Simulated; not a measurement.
In DFT-r²SCAN+D4 with PAW potentials, C in the trigonal phase (R-3m; C on 6c, C on 6c) relaxes to a = 2.453 Å, c = 20.903 Å. C on 6c has 3 nearest neighbours from 1.42 Å (trigonal planar); C on 6c has 3 nearest neighbours from 1.42 Å (trigonal planar).

Electronic character: no gap, with almost no states at the Fermi level (zero-gap or semimetallic).

The first step of the workflow began from a Materials Project structure, measured or hypothetical; the Crystallography Open Database files this formula in space group No. 166, but the cells were not matched. It is not the phase usual at ambient conditions (space group No. 194, 227). Symmetry was held in the r²SCAN+D4 relaxation; its stability against distortions is not shown here.

Potentials: the later of the program's two PAW sets.
